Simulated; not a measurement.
The Ga–As–N system

Theory: DFT PBE, scalar-relativistic, plane waves, PAW. Settings: cutoff 420 eV, Γ-centred meshes spaced at most about 0.3 Å⁻¹, and about 0.25 Å⁻¹ or finer for metals (2π included), Gaussian smearing. No spin polarisation.

Energies over the elements count from the elements' standard structures at the same level (N₂ as a molecule), with no fitted energy shifts.

Temperature and zero-point effects are left out. No dispersion correction is applied, so the spacing and binding between layers, chains or molecules are poorly described (GaAs3 P3m1, Ga3N P6/mmm, Ga2N3 P-3m1, Ga3As2N I4/mmm). Kohn–Sham gaps at this level usually fall short of measured ones. The zero gap of Ga4As3N P-4m2, Ga2AsN P-4m2, Ga3AsN2 I-4m2, Ga4AsN3 P-4m2 may come from the functional, which often closes small gaps. In Ga3As2 P-3m1, Ga2As3 R-3m, Ga2N C222, Ga3N2 R-3m, Ga3N4 P-43m and others an odd number of electrons in the primitive cell allows no gap without spin; a larger cell or a magnetic state could open one. A magnetic state wasn't ruled out in cells without spin, among them Ga3N4 P-43m, Ga2N3 P-3m1. The reference form of As is held partly by dispersion forces, which this level lacks.

Database cells and invented structures were relaxed alike (other known phases may be missing); the table has the lowest at each composition. The lowest database cells of Ga (-0.001) and As (-0.001) lie slightly below the reference, and the hull starts from those values.

```tsv
phase	lowest structure	reached from	V (Å³/atom)	ΔE_f (eV/atom)	above hull (eV/atom)	gap on mesh (eV)
Ga3As	Fmm2 (No. 42)	a relaxed cell, shaken at random and relaxed again	20.2	-0.012	0.165	0.00
Ga2As	C2/m (No. 12)	a relaxed cell, shaken at random and relaxed again	20.5	-0.028	0.207	0.00
Ga3As2	P-3m1 (No. 164)	anti-A-type sesquioxide type (P-3m1)	22.1	-0.037	0.245	0.00
GaAs	F-43m (No. 216)	a cell as deposited in COD	23.7	-0.352	0.000	0.16
Ga2As3	R-3m (No. 166)	tetradymite type (R-3m)	20.8	-0.026	0.256	0.00
GaAs2	P6_3/mmc (No. 194)	2H molybdenite type (P6_3/mmc)	21.8	0.141	0.376	0.00
GaAs3	P3m1 (No. 156)	a cell proposed by chemical analogy	22.9	-0.083	0.093	0.13
GaAs5	P6/mmm (No. 191)	random cell	20.7	0.299	0.417	0.00
Ga4N	P4/mmm (No. 123)	ordered vacancies on the anion sites of antifluorite	16.9	0.452	0.630	0.00
Ga3N	P6/mmm (No. 191)	Li3N type (P6/mmm)	19.9	0.645	0.867	0.00
Ga2N	C222 (No. 21)	4-connected net, two elements spread over the vertices, changed on relaxing	14.0	0.035	0.330	0.00
Ga3N2	R-3m (No. 166)	anti-tetradymite type (R-3m)	11.6	0.099	0.454	0.00
GaN	P6_3mc (No. 186)	a cell as deposited in COD	11.8	-0.443	0.000	1.71
Ga3N4	P-43m (No. 215)	Sn3As4 type (P-43m)	13.6	0.517	0.897	0.00
Ga2N3	P-3m1 (No. 164)	Ga3Ni2 type (P-3m1)	10.8	0.954	1.308	0.00
Ga4As3N	P-4m2 (No. 115)	As and N ordered on zinc blende sites	20.2	-0.170	0.205	0.00
Ga3As2N	I4/mmm (No. 139)	As and N ordered on rock salt sites	17.7	0.164	0.546	0.00
Ga2AsN	P-4m2 (No. 115)	As and N ordered on zinc blende sites	17.1	-0.077	0.320	0.00
Ga3AsN2	I-4m2 (No. 119)	As and N ordered on zinc blende sites	15.1	-0.141	0.271	0.00
Ga4AsN3	P-4m2 (No. 115)	As and N ordered on zinc blende sites	14.2	-0.194	0.226	0.00
```

On the hull of the phases computed: GaAs, GaN. The deepest is GaN at -0.443 eV/atom.

GaAs3 in this cell would release 93 meV/atom by parting into 50.0 % As + 50.0 % GaAs (shares of atoms). Ga3As in this cell would release 165 meV/atom by parting into 50.0 % Ga + 50.0 % GaAs (shares of atoms). Ga4As3N in this cell would release 205 meV/atom by parting into 75.0 % GaAs + 25.0 % GaN (shares of atoms). Some candidate types were left out of the draw beforehand, so a known form may be missing.
